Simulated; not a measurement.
BeTe (zinc blende), relaxed with LDA (plane waves, PAW): a = 5.5544 Å, b = 5.5544 Å, c = 5.5544 Å, α = 90.00°, β = 90.00°, γ = 90.00°.

| Item | Value |
|---|---|
| gap (eV) | 1.79 |
| ΔH_f (eV/atom) | -0.36 |
| B₀ by P(V) fit (GPa) | 63.7 |
| electron conductivity mass (mₑ) | 0.34 |

Question: The same phase is relaxed and computed with PBE in the same code. What are the cell and these values now?

Answer: a = b = c = 5.664 Å, α = β = γ = 90.00°.

- gap (eV): 2.03
- ΔH_f (eV/atom): -0.36
- B₀ by P(V) fit (GPa): 56.4
- electron conductivity mass (mₑ): 0.36

All cells were relaxed under the symmetry of their starts (and spin orders); stability against distortions was not tested throughout. Spin–orbit coupling is left out wherever it is not named.

Potentials: the earlier of the program's two PAW sets. The files were generated under PBE; for other functionals the program regenerates the frozen cores, and for LDA and PBEsol the local potential too.

The program is a plane-wave DFT code.

Formation energies count from the lowest solids of the elements computed at the same level, not from gases.
